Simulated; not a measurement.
MgAl2O4:
Space group Fd-3m, origin choice 1 (No. 227); a = 8.1051 Å, b = 8.1051 Å, c = 8.1051 Å, α = 90.00°, β = 90.00°, γ = 90.00°

| atom | site | symmetry | x | y | z |
|---|---|---|---|---|---|
| Mg | 8a | -43m | 0.0000 | 0.0000 | 0.0000 |
| Al | 16d | .-3m | 0.6250 | 0.6250 | 0.6250 |
| O | 32e | .3m | 0.3885 | 0.3885 | 0.3885 |
(The calculation used a cell of 14 atoms; values per cell refer to that cell.)

Relaxed with PBEsol.

Question: Which orbitals make up the states near the band edges at the PBEsol level (PAW)?

Answer: Top 1 eV of the valence band: O 2p 97 %. Bottom 1 eV of the conduction band: O 2s 34 %, Mg 3s 31 %, Al 3s 19 %, O 2p 8 %, Al 3p 6 %. Projections are on Löwdin-orthogonalised atomic valence shells; empty p or d shells of many metals are not among them.

Question: Tabulate the density of states.

Answer: States/eV per cell of 14 atoms, in 0.25 eV bins, energy from the valence-band maximum.

```
E (eV)  total   O 2p  Al 3p  Al 3s
------  -----  -----  -----  -----
-5.70    0.00   0.00   0.00   0.00
-5.45    0.93   0.73   0.01   0.16
-5.20    3.44   2.68   0.05   0.52
-4.95    6.70   5.18   0.13   0.99
-4.70   10.01   7.72   0.41   1.21
-4.45   13.10  10.05   1.18   0.75
-4.20    9.99   7.59   1.53   0.25
-3.95    6.87   5.23   1.09   0.28
-3.70    4.63   3.57   0.61   0.23
-3.45    3.60   2.85   0.27   0.25
-3.20    3.44   2.78   0.38   0.15
-2.95    5.21   4.25   0.62   0.10
-2.70    7.47   6.24   0.79   0.10
-2.45    8.65   7.42   0.84   0.08
-2.20    7.17   6.27   0.64   0.04
-1.95    5.01   4.38   0.33   0.02
-1.70    5.82   5.15   0.24   0.04
-1.45    9.54   8.69   0.46   0.06
-1.20   18.34  16.98   0.83   0.07
-0.95   15.09  14.31   0.31   0.08
-0.70   21.41  20.70   0.18   0.08
-0.45   12.26  11.90   0.09   0.03
-0.20   10.79  10.53   0.11   0.01
0.05     2.52   2.47   0.03   0.00
0.30     0.00   0.00   0.00   0.00
0.55     0.00   0.00   0.00   0.00
0.80     0.00   0.00   0.00   0.00
1.05     0.00   0.00   0.00   0.00
1.30     0.00   0.00   0.00   0.00
1.55     0.00   0.00   0.00   0.00
1.80     0.00   0.00   0.00   0.00
2.05     0.00   0.00   0.00   0.00
2.30     0.00   0.00   0.00   0.00
2.55     0.00   0.00   0.00   0.00
2.80     0.00   0.00   0.00   0.00
3.05     0.00   0.00   0.00   0.00
3.30     0.00   0.00   0.00   0.00
3.55     0.00   0.00   0.00   0.00
3.80     0.00   0.00   0.00   0.00
4.05     0.00   0.00   0.00   0.00
4.30     0.00   0.00   0.00   0.00
4.55     0.00   0.00   0.00   0.00
4.80     0.00   0.00   0.00   0.00
5.05     0.00   0.00   0.00   0.00
5.30     0.03   0.00   0.00   0.01
5.55     0.13   0.01   0.00   0.03
5.80     0.21   0.02   0.01   0.04
6.05     0.29   0.03   0.02   0.05
6.30     0.38   0.04   0.04   0.06
6.55     0.49   0.06   0.06   0.07
6.80     0.61   0.09   0.09   0.08
7.05     0.77   0.12   0.14   0.09
7.30     1.02   0.16   0.22   0.10
7.55     1.31   0.21   0.33   0.10
7.80     1.62   0.25   0.44   0.11
8.05     3.13   0.36   0.86   0.22
8.30     5.38   0.49   1.37   0.37
8.55     3.18   0.26   0.76   0.25
8.80     5.23   0.45   1.31   0.60
9.05     4.52   0.32   1.34   0.38
9.30     6.05   0.46   1.74   0.40
9.55     2.31   0.16   0.50   0.41
9.80     2.51   0.18   0.53   0.46
10.05    2.77   0.23   0.61   0.53
```

Symmetry was held in the PBEsol relaxation; phonons on a q-mesh show no instability.

Potentials: the earlier of the program's two PAW sets. The files were generated under PBE; for other functionals the program regenerates the frozen cores, and for LDA and PBEsol the local potential too.
